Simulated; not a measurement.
CoO (nearly rock salt, R-3m) at seven volumes, the unnamed program at the r²SCAN level (PAW), shape and atoms relaxed at each. One row is withheld.

```csv
V (Å³/atom),P (GPa),gap on the k-mesh (eV)
8.604,22.91,0.63
8.888,14.02,0.72
9.171,6.45,0.80
9.455,0.00,0.87
9.739,?,?
10.022,-10.19,1.00
10.306,-14.19,1.06
```

Fit the shown pressures and predict the withheld one.

P = (3/2)B₀(x^(7/2) − x^(5/2))[1 + (3/4)(B′ − 4)(x − 1)] with x = (V₀/V)^(2/3). Least squares on the six rows gives V₀ = 9.455 Å³/atom, B₀ = 198 GPa, B′ = 4.31. At V = 9.739, x = 0.9805 and P = -5.50 GPa. The run itself gave -5.50 GPa.

Do the same for the gap.

A parabola in y = ln(V/V₀) gives E_g = 0.87 + (2.4)y + (-2)y² eV; at y = 0.0296 that is 0.94 eV. The run gave 0.94 eV.

The cell lies within 0.08 Å of space group Fm-3m (rock salt), so the lower symmetry may be a remainder of the relaxation or due to the spin order. The r²SCAN relaxation kept the symmetry of its start, as lowered by the spin order. Magnetic state: antiferromagnetic, chosen from 4 collinear starts compared on coarse meshes (ties went to the first, and starts can fall back to one state), not a proven ground state. Textbook magnetic order: antiferromagnetic. Other orbital occupations within this spin state were not tried. No Hubbard U is applied.

Potentials: the earlier of the program's two PAW sets. The files were generated under PBE; for other functionals the program regenerates the frozen cores, and for LDA and PBEsol the local potential too.
